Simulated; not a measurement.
Input file for the program:

Input:
```yaml
crystal:
  lattice:
    - [0.0, 2.04, 2.04]
    - [2.04, 0.0, 2.04]
    - [2.04, 2.04, 0.0]
  atoms:
    - { symbol: Au, position: [0.0, 0.0, 0.0] }
kpoints:
  mp_grid: { grid: [14, 14, 14] }
basis: { xc_grid: 2 }
hamiltonian:
  xc: pbe
  pseudopotentials: { paw: { folder: ./paw }, kind: paw }
scf:
  occupations: { method: gaussian, width: 0.1 }
relax:
  f_tol: 0.02
  max_steps: 150
  cell: {}
output: { eigenvalues: true }
```

Output (shortened):

```
Pseudopotential: Au, paw, valence charge 19
Functional definition: PBE
Crystal: 1 atoms, lattice volume = 16.979 Å³
Basis set: ecut = 420 eV, 331 PW (Γ), exchange–correlation on 40×40×40 points (8 copies of the dense FFT grid, shifted against one another)
Bands: 14, of which v1, the nominal top of the filled ones, is band 10 counted from 1 (9 counted from 0)
Symmetry: 48 space group operations
Space group: Fm-3m (ITA 225), of the structure as read, at distance tolerance 2.6e-5 Å
k-points: 104 of 2744
SCF 1 converged in 6 iterations: F = -13151.182424 eV  dr2 = 5.86e-9
relax step   1: F+E_penalty+E_count = -13151.18242396 eV  Δ(F+E_penalty+E_count) = +0.000e0 eV  max|allowed force component| = 0.000e0 eV/Å  Δτ_max = 0.0000 Å  P = +9.345 GPa  Ω = 16.979 Å³  (6 SCF iters, dr2 threshold 1.00e-7 eV, accepted)
Crystal: 1 atoms, lattice volume = 19.586 Å³
Basis set: ecut = 420 eV, 387 PW (Γ), exchange–correlation on 40×40×40 points (8 copies of the dense FFT grid, shifted against one another)
SCF 2 converged in 6 iterations: F = -13151.156810 eV  dr2 = 7.40e-10
relax step   2: F+E_penalty+E_count = -13151.15681042 eV  Δ(F+E_penalty+E_count) = +2.561e-2 eV  max|allowed force component| = 0.000e0 eV/Å  Δτ_max = 0.0000 Å  P = -9.146 GPa  Ω = 19.586 Å³  energy of the carried Pulay correction = -9.045e-4 eV  (6 SCF …
Crystal: 1 atoms, lattice volume = 18.204 Å³
Basis set: ecut = 420 eV, 339 PW (Γ), exchange–correlation on 40×40×40 points (8 copies of the dense FFT grid, shifted against one another)
SCF 3 converged in 7 iterations: F = -13151.207352 eV  dr2 = 2.96e-13
relax step   3: F+E_penalty+E_count = -13151.20735162 eV  Δ(F+E_penalty+E_count) = -2.493e-2 eV  max|allowed force component| = 0.000e0 eV/Å  Δτ_max = 0.0000 Å  P = -1.788 GPa  Ω = 18.204 Å³  energy of the carried Pulay correction = -4.415e-4 eV  (7 SCF iters, accepted)
Crystal: 1 atoms, lattice volume = 17.965 Å³
SCF 4 converged in 4 iterations: F = -13151.208815 eV  dr2 = 7.70e-8
relax step   4: F+E_penalty+E_count = -13151.20881479 eV  Δ(F+E_penalty+E_count) = -1.463e-3 eV  max|allowed force component| = 0.000e0 eV/Å  Δτ_max = 0.0000 Å  P = -0.040 GPa  Ω = 17.965 Å³  energy of the carried Pulay correction = -3.580e-4 eV  (4 SCF …
Crystal: 1 atoms, lattice volume = 17.965 Å³
SCF 5 converged in 6 iterations: F = -13151.209125 eV  dr2 = 1.40e-13
relax step   5: F+E_penalty+E_count = -13151.20912472 eV  Δ(F+E_penalty+E_count) = -3.099e-4 eV  max|allowed force component| = 0.000e0 eV/Å  Δτ_max = 0.0000 Å  P = -0.055 GPa  Ω = 17.965 Å³  stress off target by 5.46e-2 GPa  SCF on the basis re-selected at …
Crystal: 1 atoms, lattice volume = 17.958 Å³
SCF 6 converged in 3 iterations: F = -13151.209128 eV  dr2 = 1.97e-9
relax step   6: F+E_penalty+E_count = -13151.20912825 eV  Δ(F+E_penalty+E_count) = -3.535e-6 eV  max|allowed force component| = 0.000e0 eV/Å  Δτ_max = 0.0000 Å  P =  0.000 GPa  Ω = 17.958 Å³  energy of the carried Pulay correction = +2.334e-6 eV  (3 SCF …
Crystal: 1 atoms, lattice volume = 17.958 Å³
SCF 7 converged in 4 iterations: F = -13151.209124 eV  dr2 = 6.94e-13
relax step   7: F+E_penalty+E_count = -13151.20912410 eV  Δ(F+E_penalty+E_count) = +4.151e-6 eV  max|allowed force component| = 0.000e0 eV/Å  Δτ_max = 0.0000 Å  P =  0.000 GPa  Ω = 17.958 Å³  stress off target by 1.39e-4 GPa  SCF on the basis re-selected at …
SCF converged after 4 iterations
Stability not checked: this state was not tested for a lower state beside it, because too few of the mixer's solves of this state at the end of the SCF gave a …
Free energy (F): -13151.209124 eV
Harris-Foulkes:  -13151.209124 eV  (|F-HF|=0.00e0)
Internal energy: -13151.207783 eV  (E = F + TS)
E sigma→0 (E₀):  -13151.208454 eV
Entropy (-TS):   -0.001341 eV (-1.341 meV/atom)
Fermi energy:    19.085072 eV
--- Per-component energies (eV) ---
  E_band       = -230.876820
  E_kinetic    = 577.278696
  E_local      = -1777.590452  (includes V_loc(G=0)·N_el)
  E_nonlocal   = 98.107606
  E_hartree    = 764.278961
  E_xc         = -214.962367
  E_vxc        = -261.008911  (∫ρ·V_xc dr)
  E_paw        = -9731.641373  (= ΣΔE_a)
  E_vpaw       = -396.223308  (= ΣTr[D̂ρ^β])
  E_aug_tail   = 0.001651  (compensation charges beyond the density's cutoff)
  E_ewald      = -2866.680504
  E_smearing   = -0.001341  (= −TS)
  E_closure    = 0.000000  (closes the sum)
  Σ components = -13151.209124   (vs F -13151.209124, Δ=0.00e0)
--- Forces (eV/Å), atoms counted from 1 ---
  atom   1  Au     0.00000000     0.00000000     0.00000000
  max |Σ_I F_I| component: 0.0 eV/Å
--- Stress (GPa, compression-positive) ---
       -0.000139       0.000000       0.000000
        0.000000      -0.000139       0.000000
        0.000000       0.000000      -0.000139
  P = ⅓ Tr σ = -0.0001 GPa (-0.001 kbar)
--- Band table (eV; the first three rows and the last of 104) ---
  k-point 0: bands = ["-86.1856", "-37.4673", "-37.4673", "-37.4673", "9.8291", "14.7420", "14.7420", "14.7420", "16.1281", "16.1281", "33.7043", "37.4006", "37.4006", "37.4006"]
  k-point 1: bands = ["-86.1851", "-37.4761", "-37.4686", "-37.4686", "9.9991", "14.6906", "14.7981", "14.7981", "16.1042", "16.1042", "33.8809", "36.3062", "37.5828", "37.5828"]
  k-point 2: bands = ["-86.1839", "-37.5009", "-37.4724", "-37.4724", "10.4857", "14.5778", "14.9278", "14.9278", "16.0747", "16.0747", "33.7347", "34.7147", "38.0603", "38.0603"]
  k-point 103: bands = ["-86.1737", "-37.5973", "-37.5751", "-37.5368", "13.5163", "13.9404", "14.7659", "16.0886", "17.5230", "23.6417", "24.4272", "26.1331", "28.2914", "40.4607"]
--- Relaxed structure (5 steps of the walk, 4 accepted, 2 SCFs on fresh bases) ---
  F+E_penalty+E_count = -13151.20912410 eV   max|allowed force component| = 0.000e0 eV/Å   (the final SCF, on the basis selected at the relaxed cell)
  cell:  # Å, volume = 17.9584 Å³
    - [0.0, 2.0784806842267347, 2.0784806842267347]
    - [2.0784806842267347, 0.0, 2.0784806842267347]
    - [2.0784806842267347, 2.0784806842267347, 0.0]
  atoms:
    - { symbol: Au, position: [0.0, 0.0, 0.0] }
```

Cost: around 12 core-seconds (rough) on shared cores.

Symmetry was held in the PBE relaxation. Spin–orbit coupling is left out wherever it is not named.

Potentials: the earlier of the program's two PAW sets.

The program is a plane-wave DFT code.
